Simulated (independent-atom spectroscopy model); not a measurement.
## Data sheet for LaSnRh from an independent-atom model

Density 8.659 g/cm³ (from a DFT-relaxed cell); formula mass 361 g/mol; mass fractions La 38.5 %, Sn 32.9 %, Rh 28.5 %.

**X-ray fluorescence.** Calculated with the Sherman equation for a thick sample under monochromatic light: primary fluorescence only, ideal detector. Only a fixed set of main lines is modelled (Kα, Kβ; from Sc Lℓ, Lη, Lα, Lβ1-4,6,15, Lγ1-3; from Gd Mα and Mβ, which are rough), and Siegbahn partners within 80 eV are merged at their weighted mean. Lines under 1 keV or 0.3 % are left out.

Conditions: 12 keV photons, incidence 30°, take-off 60° from the surface.

| energy (keV) | assignment | relative intensity | depth (μm) |
| --- | --- | --- | --- |
| 2.377 | Rh Lℓ | 0.51 | 0.73 |
| 2.696 | Rh Lα1,2 | 17.7 | 0.95 |
| 2.834 | Rh Lβ1 | 7.4 | 1.1 |
| 2.906 | Rh Lβ3,4 | 3.3 | 1.1 |
| 3.001 | Rh Lβ2,15 | 1.5 | 1.2 |
| 3.045 | Sn Lℓ | 1.2 | 0.90 |
| 3.144 | Rh Lγ1 | 0.46 | 0.96 |
| 3.272 | Sn Lη | 0.45 | 0.92 |
| 3.364 | Rh Lγ2,3 | 0.50 | 0.97 |
| 3.443 | Sn Lα1,2 | 33.2 | 0.96 |
| 3.663 | Sn Lβ1 | 18.5 | 1.1 |
| 3.734 | Sn Lβ3,4 | 11.8 | 1.1 |
| 3.792 | Sn Lβ6 | 0.31 | 1.2 |
| 3.905 | Sn Lβ2,15 | 5.1 | 1.2 |
| 4.121 | La Lℓ | 3.6 | 1.1 |
| 4.132 | Sn Lγ1 | 2.2 | 1.1 |
| 4.376 | Sn Lγ2,3 | 2.3 | 1.1 |
| 4.529 | La Lη | 1.5 | 1.1 |
| 4.649 | La Lα1,2 | 100.0 | 1.2 |
| 5.042 | La Lβ1 | 66.6 | 1.4 |
| 5.062 | La Lβ4 | 11.3 | 1.4 |
| 5.143 | La Lβ3 | 17.8 | 1.5 |
| 5.212 | La Lβ6 | 1.1 | 1.5 |
| 5.384 | La Lβ2,15 | 21.8 | 1.6 |
| 5.792 | La Lγ1 | 11.8 | 1.5 |
| 6.069 | La Lγ2,3 | 7.0 | 1.5 |

The depth is the 1/e sampling depth of each line in this geometry.

**Photoelectron survey.** Simulated survey. Each area is atoms × Dirac-Hartree-Slater cross section × dipole angular factor (unpolarised light) × TPP-2M mean free path, with flat transmission and tabulated elemental binding energies, so there are no chemical shifts. The TPP-2M gap parameter is set to 0, which shortens the paths if the solid is an insulator. At this photon energy non-dipole terms are ignored and TPP-2M is extrapolated. Listed are full shells bound by more than 14 eV, with kinetic energy above 150 eV and area above 1 % of the strongest (a doublet is listed only if both partners pass the cuts on binding and kinetic energy, and then whole if its stronger partner passes 1 %); Auger lines and the 2s levels of N, O and F are left out, and shallow levels are bands in real solids.

Conditions: photon energy 9251.7 eV, 54.7° between source and analyser.

| binding energy (eV) | assignment | relative intensity |
| --- | --- | --- |
| 16.8 | La 5p3/2 | 1.1 |
| 19.3 | La 5p1/2 | 0.64 |
| 47.3 | Rh 4p3/2 | 1.8 |
| 50.5 | Rh 4p1/2 | 1.1 |
| 81.4 | Rh 4s | 2.1 |
| 83.6 | Sn 4p | 5.4 |
| 102.5 | La 4d5/2 | 2.0 |
| 105.3 | La 4d3/2 | 1.5 |
| 137.1 | Sn 4s | 3.2 |
| 196.0 | La 4p3/2 | 6.9 |
| 205.8 | La 4p1/2 | 4.0 |
| 274.7 | La 4s | 5.2 |
| 307.2 | Rh 3d5/2 | 1.9 |
| 311.9 | Rh 3d3/2 | 1.4 |
| 484.9 | Sn 3d5/2 | 4.1 |
| 493.2 | Sn 3d3/2 | 3.0 |
| 496.5 | Rh 3p3/2 | 11.3 |
| 521.3 | Rh 3p1/2 | 6.5 |
| 628.1 | Rh 3s | 10.9 |
| 714.6 | Sn 3p3/2 | 17.9 |
| 756.5 | Sn 3p1/2 | 10.3 |
| 836.0 | La 3d5/2 | 9.9 |
| 853.0 | La 3d3/2 | 7.3 |
| 884.7 | Sn 3s | 14.6 |
| 1128.0 | La 3p3/2 | 30.0 |
| 1209.0 | La 3p1/2 | 17.5 |
| 1362.0 | La 3s | 19.9 |
| 3004.0 | Rh 2p3/2 | 54.7 |
| 3146.0 | Rh 2p1/2 | 31.0 |
| 3412.0 | Rh 2s | 42.0 |
| 3929.0 | Sn 2p3/2 | 76.5 |
| 4156.0 | Sn 2p1/2 | 43.2 |
| 4465.0 | Sn 2s | 45.5 |
| 5483.0 | La 2p3/2 | 100.0 |
| 5891.0 | La 2p1/2 | 54.2 |
| 6266.0 | La 2s | 40.5 |

**X-ray optical constants.** With n = 1 − δ + iβ, δ and β are computed by summing Henke factors over the formula unit; they are rough near edges. The attenuation length counts photoabsorption alone, and no critical angle is given where β exceeds 0.3 δ.

```csv
hν (eV),δ,β,attenuation length (μm),critical angle (°)
69.3,6.486e-02,8.570e-02,0.0166,–
91.84,4.915e-02,3.723e-02,0.0289,–
220,1.105e-02,2.342e-03,0.191,8.52
252,8.003e-03,2.262e-03,0.173,7.25
1253.6,7.604e-04,3.537e-04,0.223,–
1486.7,5.765e-04,2.128e-04,0.312,–
6403.8,3.522e-05,6.640e-06,2.32,0.481
8740,1.978e-05,2.155e-06,5.24,0.360
9251.7,1.769e-05,1.748e-06,6.10,0.341
22162.9,3.001e-06,6.632e-08,67.1,0.140
```

The total electron density is 2.20 per Å³.
